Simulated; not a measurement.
Total density of states per atom from PBEsol (plane waves, PAW), in 0.25 eV bins, energy from the valence-band maximum:

```
E (eV) | states/eV/atom
    -7.85 | ############### 0.31
    -7.60 | ############## 0.30
    -7.35 | ########## 0.20
    -7.10 | ########### 0.24
    -6.85 | ############### 0.32
    -6.60 | ############# 0.26
    -6.35 | ############ 0.26
    -6.10 | ############## 0.29
    -5.85 | ################ 0.33
    -5.60 | ############### 0.31
    -5.35 | ############### 0.31
    -5.10 | ################# 0.35
    -4.85 | ################## 0.37
    -4.60 | ################## 0.38
    -4.35 | #################### 0.42
    -4.10 | ##################### 0.43
    -3.85 | #################### 0.41
    -3.60 | ###################### 0.47
    -3.35 | ######################### 0.53
    -3.10 | ############################## 0.63
    -2.85 | ####################### 0.48
    -2.60 | ################### 0.40
    -2.35 | ################# 0.36
    -2.10 | ############## 0.30
    -1.85 | ########### 0.24
    -1.60 | ######### 0.19
    -1.35 | ######## 0.16
    -1.10 | ###### 0.13
    -0.85 | ##### 0.10
    -0.60 | #### 0.08
    -0.35 | ## 0.05
    -0.10 | # 0.02
     0.15 |  0.00
     0.40 |  0.00
     0.65 |  0.00
     0.90 |  0.00
     1.15 |  0.00
     1.40 |  0.00
     1.65 |  0.00
     1.90 |  0.00
     2.15 |  0.00
     2.40 |  0.00
     2.65 |  0.00
     2.90 |  0.00
     3.15 |  0.00
     3.40 |  0.00
     3.65 |  0.00
     3.90 |  0.00
     4.15 |  0.00
     4.40 |  0.00
     4.65 |  0.00
     4.90 |  0.00
     5.15 |  0.01
     5.40 | # 0.01
     5.65 | # 0.02
     5.90 | # 0.03
     6.15 | ## 0.03
     6.40 | ### 0.07
     6.65 | ########## 0.20
     6.90 | ################ 0.33
     7.15 | ############### 0.32
     7.40 | ############## 0.29
     7.65 | ############### 0.32
     7.90 | ################# 0.36
     8.15 | ################ 0.33
     8.40 | ############# 0.27
     8.65 | ############## 0.29
     8.90 | ################## 0.38
     9.15 | ################# 0.35
     9.40 | ############ 0.25
     9.65 | ######## 0.17
```

Task: Which of these materials gives this?
A. GaN, wurtzite
B. NbB, Cmcm (Nb on 4c, B on 4c)
C. Sr3SbN, anti-perovskite
D. BN, wurtzite

Result: D, BN, wurtzite. Top 1 eV of the valence band: N 2p 85 %, B 2p 14 %. Bottom 1 eV of the conduction band: B 2p 54 %, N 2p 25 %, outside the projected shells 21 %. Projections are on Löwdin-orthogonalised atomic valence shells; empty p or d shells of many metals are not among them.

Space group P6_3mc (wurtzite). Symmetry was held in the PBEsol relaxation.

Potentials: the later of the program's two PAW sets.
